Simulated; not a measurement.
Si3W5, in the lowest among the structures calculated here: I4/mcm (No. 140), tI32; a = b = 9.596 Å, c = 4.930 Å, α = β = γ = 90.00°; Si 4a (0.000, 0.000, 0.250); Si 8h (0.168, 0.332, 0.000); W 16k (0.224, 0.075, 0.000); W 4b (0.000, 0.500, 0.250). The numbers are results of PBEsol (plane waves to 420 eV, PAW, scalar-relativistic), not measurements. Element references, the lowest calculated here: Si (Fd-3m), W (Im-3m).

Total energies (eV/atom, σ → 0; comparable only within this code, potentials and settings):

```json
[
 {"phase": "Si3W5 (I4/mcm)", "E (eV/atom)": "-6643.643"},
 {"phase": "Si (Fd-3m)", "E (eV/atom)": "-621.492"},
 {"phase": "W (Im-3m)", "E (eV/atom)": "-10256.563"}
]
```

**Question.** What is the formation energy of this I4/mcm form of Si3W5 from the elements?

**Answer.** E_f = -6643.643 − [3 × (-621.492) + 5 × (-10256.563)] / 8 = -0.23 eV/atom (-1.9 eV per formula unit).

Static energies, no anion corrections, no zero-point energy. Values are rounded to 0.01 eV/atom. Spin-orbit coupling is missing from these energies, which matters for elements this heavy. The compounds carry no spin polarisation.
